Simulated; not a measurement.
hypothetical GaAs (rock salt)

```
CELL_PARAMETERS angstrom
      0.00000     2.66483     2.66483
      2.66483     0.00000     2.66483
      2.66483     2.66483     0.00000
ATOMIC_POSITIONS crystal
  As 0.00000 0.00000 0.00000
  Ga 0.50000 0.50000 0.50000
```

Two coordinates are scanned: the volume, and the ratio of the stretch along z (the conventional c axis) to the stretch across it. Atoms keep their fractional coordinates.

Computed with r2SCAN (plane waves to 500 eV, PAW, scalar-relativistic). k mesh 15×15×15 (Γ-centred), Fermi-Dirac smearing 0.05 eV. Energies are smeared free energies. With partly filled bands, the response to shear is sensitive to the k mesh, so small differences along c/a are uncertain. GaAs was placed on the rocksalt prototype; in this space group it isn't among the measured cells at hand, so it is a hypothetical phase, unless it forms under other conditions; the measured ambient cells at hand have space group No. 216. GaAs was relaxed with its symmetry unable to fall. The last digit holds for this mesh only.

Changes of ΔE (kJ/mol of atoms) from the point V/V₀ = 1.000, (c/a)/(c/a)₀ = 1.000 when one coordinate moves alone (two changes are said to add if the coupling is within 5 % of the smaller one, nearly so within 20 %):

| point | change |
|---|---|
| V/V₀ = 1.000, (c/a)/(c/a)₀ = 0.920 | 3.25 |
| V/V₀ = 1.000, (c/a)/(c/a)₀ = 0.947 | 1.32 |
| V/V₀ = 1.000, (c/a)/(c/a)₀ = 0.973 | 0.28 |
| V/V₀ = 0.920, (c/a)/(c/a)₀ = 1.000 | 3.51 |
| V/V₀ = 0.947, (c/a)/(c/a)₀ = 1.000 | 1.48 |
| V/V₀ = 0.973, (c/a)/(c/a)₀ = 1.000 | 0.35 |
| V/V₀ = 1.027, (c/a)/(c/a)₀ = 1.000 | 0.32 |
| V/V₀ = 1.053, (c/a)/(c/a)₀ = 1.000 | 1.21 |
| V/V₀ = 1.080, (c/a)/(c/a)₀ = 1.000 | 2.58 |
| V/V₀ = 1.000, (c/a)/(c/a)₀ = 1.027 | 0.23 |
| V/V₀ = 1.000, (c/a)/(c/a)₀ = 1.053 | 0.93 |
| V/V₀ = 1.000, (c/a)/(c/a)₀ = 1.080 | 2.08 |

Task: What is the change at V/V₀ = 1.080, (c/a)/(c/a)₀ = 0.947, where both move, and how far is it from the sum?

Result: The sum of the single changes is 2.58 + (1.32) = 3.90; the calculation gives 3.56, so the coupling contributes -0.34 (over 20 % of the smaller single change, not additive).

(A scan under strain: stresses follow from slopes of the energy per volume, elastic moduli from its curvatures.)
